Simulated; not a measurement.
Zr:
```
CELL_PARAMETERS angstrom
      5.04265     0.00000     0.00000
     -2.52133     4.36706     0.00000
      0.00000     0.00000     3.14897
ATOMIC_POSITIONS crystal
  Zr 0.00000 0.00000 0.00000
  Zr 0.66667 0.33333 0.50000
  Zr 0.33333 0.66667 0.50000
```

Relaxed with PBE. Special points in fractions of this cell's reciprocal vectors: Γ (0.000, 0.000, 0.000); M (0.500, 0.000, 0.000); K (0.333, 0.333, 0.000); A (0.000, 0.000, 0.500); L (0.500, 0.000, 0.500); H (0.333, 0.333, 0.500).

**Question.** List the band energies nearest the Fermi level at these points for the unnamed program at the PBE level (PAW).

**Answer.** In eV from the Fermi level; about four levels below and three above (degenerate sets whole), none deeper than 8.9 eV; points with the same levels are listed once.

```csv
k,below,above
Γ,-0.51 -0.51 -0.47 -0.47 -0.18,0.82 1.61 1.61
M,-2.90 -0.61 -0.59 -0.49,0.00 0.68 1.11
K,-2.97 -2.97 -0.47 -0.47 -0.06,0.17 0.61 0.61
A,-2.15 -1.88 -1.88 -1.39,1.19 1.19 1.63 1.63
L,-1.93 -1.47 -0.79 -0.49,0.30 0.91 1.15
H,-1.57 -1.57 -1.09 -1.05 -1.05,0.54 0.54 0.91 0.91
```

Space group P6/mmm. This is a known high-pressure phase of the composition, computed here at zero pressure and temperature. The cell was relaxed with PBE under the symmetry of its start; whether a distortion lowers the energy is not shown. No spin polarisation was allowed. Spin–orbit coupling is left out wherever it is not named.

Potentials: the earlier of the program's two PAW sets.
